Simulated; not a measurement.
A relaxation computed with an electronic-structure code, from input to last step.

```yaml
crystal:
  lattice:
    - [1.8459991417, 1.0657881013, 5.8273275427]
    - [-1.8459991417, 1.0657881013, 5.8273275427]
    - [0.0, -2.1315762027, 5.8273275427]
  atoms:
    - { symbol: Zn, position: [0.0, 0.0, 0.0] }
    - { symbol: Cd, position: [0.5, 0.5, 0.5] }
    - { symbol: Ag, position: [0.25, 0.25, 0.25] }
    - { symbol: Ag, position: [0.75, 0.75, 0.75] }
basis:
  ecutwfc: 420
kpoints:
  mp_grid: { grid: [6, 6, 6] }
hamiltonian:
  xc: pbe
scf:
  occupations: { method: gaussian, width: 0.1 }
  lower_state_search: "off"
output:
  forces: true
  stress: true
  eigenvalues: true
relax:
  adjacent_minimum: "off"
  f_tol: 0.04
  max_steps: 70
  cell: { stress_tol: 0.4 }
```

```bash
dft run input.yaml --threads 1 --pin off --max-ram 2560MiB --backend cpu --events-out ev --progress --plain --runs-dir out
```

These are results of an electronic-structure code, DFT PBE, scalar-relativistic, plane waves, PAW, not measurements.

Of 26 frames 10 are shown, positions in Å and forces in eV/Å; the SCF threshold varies from step to step. Steps run on the plane waves of an earlier cell, with a Pulay correction in the pressure. The basis is chosen afresh for the last frame, the zero of the energies, and at times for earlier ones too; energy and pressure step there, also at an unchanged geometry. Here that happened at steps 7 (-4 meV/atom, 0.3 GPa), 20 (-52 meV/atom, 4.0 GPa); the frames before carry an error of that size. The mark taken_back stands on steps that the optimiser undid.

```xyz
4
Lattice="1.8460 1.0658 5.8273 -1.8460 1.0658 5.8273 0.0000 -2.1316 5.8273" Properties=species:S:1:pos:R:3:forces:R:3 pbc="T T T" step=1 free_energy_over_end_meV_per_atom=474.89 pressure_GPa=19.18
Zn    0.0000    0.0000    0.0000    0.0000    0.0000    0.0000
Cd    0.0000    0.0000    8.7410    0.0000    0.0000    0.0000
Ag    0.0000    0.0000    4.3705    0.0000    0.0000    1.5045
Ag    0.0000    0.0000   13.1115    0.0000    0.0000   -1.5045
4
Lattice="1.9212 1.1092 6.5693 -1.9212 1.1092 6.5693 0.0000 -2.2184 6.5693" Properties=species:S:1:pos:R:3:forces:R:3 pbc="T T T" step=4 free_energy_over_end_meV_per_atom=237.65 pressure_GPa=-0.58
Zn    0.0000    0.0000    0.0000    0.0000    0.0000    0.0000
Cd    0.0000    0.0000    9.8539    0.0000    0.0000    0.0000
Ag    0.0000    0.0000    5.1434    0.0000    0.0000   -0.0421
Ag    0.0000    0.0000   14.5645    0.0000    0.0000    0.0421
4
Lattice="1.9032 1.0988 6.6126 -1.9032 1.0988 6.6126 0.0000 -2.1976 6.6126" Properties=species:S:1:pos:R:3:forces:R:3 pbc="T T T" step=7 free_energy_over_end_meV_per_atom=232.92 pressure_GPa=0.21
Zn    0.0000    0.0000    0.0000    0.0000    0.0000    0.0000
Cd    0.0000    0.0000    9.9188    0.0000    0.0000    0.0000
Ag    0.0000    0.0000    5.1566    0.0000    0.0000    0.0088
Ag    0.0000    0.0000   14.6811    0.0000    0.0000   -0.0088
4
Lattice="1.8415 1.0632 7.0250 -1.8415 1.0632 7.0250 0.0000 -2.1264 7.0250" Properties=species:S:1:pos:R:3:forces:R:3 pbc="T T T" step=9 free_energy_over_end_meV_per_atom=226.17 pressure_GPa=-0.18
Zn    0.0000    0.0000    0.0000    0.0000    0.0000    0.0000
Cd    0.0000    0.0000   10.5375    0.0000    0.0000    0.0000
Ag    0.0000    0.0000    5.4438    0.0000    0.0000    0.0325
Ag    0.0000    0.0000   15.6312    0.0000    0.0000   -0.0325
4
Lattice="1.6787 0.9692 7.8777 -1.6787 0.9692 7.8777 0.0000 -1.9384 7.8777" Properties=species:S:1:pos:R:3:forces:R:3 pbc="T T T" step=12 free_energy_over_end_meV_per_atom=173.73 pressure_GPa=-0.25
Zn    0.0000    0.0000    0.0000    0.0000    0.0000    0.0000
Cd    0.0000    0.0000   11.8166    0.0000    0.0000    0.0000
Ag    0.0000    0.0000    6.0414    0.0000    0.0000    0.1065
Ag    0.0000    0.0000   17.5917    0.0000    0.0000   -0.1065
4
Lattice="1.4842 0.8569 8.7295 -1.4842 0.8569 8.7295 0.0000 -1.7138 8.7295" Properties=species:S:1:pos:R:3:forces:R:3 pbc="T T T" step=15 free_energy_over_end_meV_per_atom=163.60 pressure_GPa=0.72 taken_back
Zn    0.0000    0.0000    0.0000    0.0000    0.0000    0.0000
Cd    0.0000    0.0000   13.0942    0.0000    0.0000    0.0000
Ag    0.0000    0.0000    6.7001    0.0000    0.0000   -0.1866
Ag    0.0000    0.0000   19.4883    0.0000    0.0000    0.1866
4
Lattice="1.5454 0.8922 8.4913 -1.5454 0.8922 8.4913 0.0000 -1.7845 8.4913" Properties=species:S:1:pos:R:3:forces:R:3 pbc="T T T" step=18 free_energy_over_end_meV_per_atom=131.11 pressure_GPa=-0.28
Zn    0.0000    0.0000    0.0000    0.0000    0.0000    0.0000
Cd    0.0000    0.0000   12.7369    0.0000    0.0000    0.0000
Ag    0.0000    0.0000    6.5015    0.0000    0.0000   -0.0001
Ag    0.0000    0.0000   18.9723    0.0000    0.0000    0.0001
4
Lattice="1.5472 0.8933 8.4711 -1.5472 0.8933 8.4711 0.0000 -1.7866 8.4711" Properties=species:S:1:pos:R:3:forces:R:3 pbc="T T T" step=20 free_energy_over_end_meV_per_atom=78.96 pressure_GPa=4.02
Zn    0.0000    0.0000    0.0000    0.0000    0.0000    0.0000
Cd    0.0000    0.0000   12.7066    0.0000    0.0000    0.0000
Ag    0.0000    0.0000    6.4865    0.0000    0.0000    0.0089
Ag    0.0000    0.0000   18.9267    0.0000    0.0000   -0.0089
4
Lattice="1.4743 0.8512 9.3321 -1.4743 0.8512 9.3321 0.0000 -1.7024 9.3321" Properties=species:S:1:pos:R:3:forces:R:3 pbc="T T T" step=23 free_energy_over_end_meV_per_atom=3.25 pressure_GPa=1.63
Zn    0.0000    0.0000    0.0000    0.0000    0.0000    0.0000
Cd    0.0000    0.0000   13.9982    0.0000    0.0000    0.0000
Ag    0.0000    0.0000    7.1345    0.0000    0.0000    0.0462
Ag    0.0000    0.0000   20.8618    0.0000    0.0000   -0.0462
4
Lattice="1.4763 0.8523 9.4867 -1.4763 0.8523 9.4867 0.0000 -1.7046 9.4867" Properties=species:S:1:pos:R:3:forces:R:3 pbc="T T T" step=26 free_energy_over_end_meV_per_atom=0.00 pressure_GPa=0.11
Zn    0.0000    0.0000    0.0000    0.0000    0.0000    0.0000
Cd    0.0000    0.0000   14.2300    0.0000    0.0000    0.0000
Ag    0.0000    0.0000    7.2654    0.0000    0.0000    0.0002
Ag    0.0000    0.0000   21.1946    0.0000    0.0000   -0.0002
```

The start puts this composition into another compound's structure type, which needn't suit it. At the end the space group is R-3m (tolerance 0.05 Å).

It took 2.9 min on 1 thread of Arm Neoverse V1, on a shared host, peak memory 0.46 GiB.

The k mesh is coarse.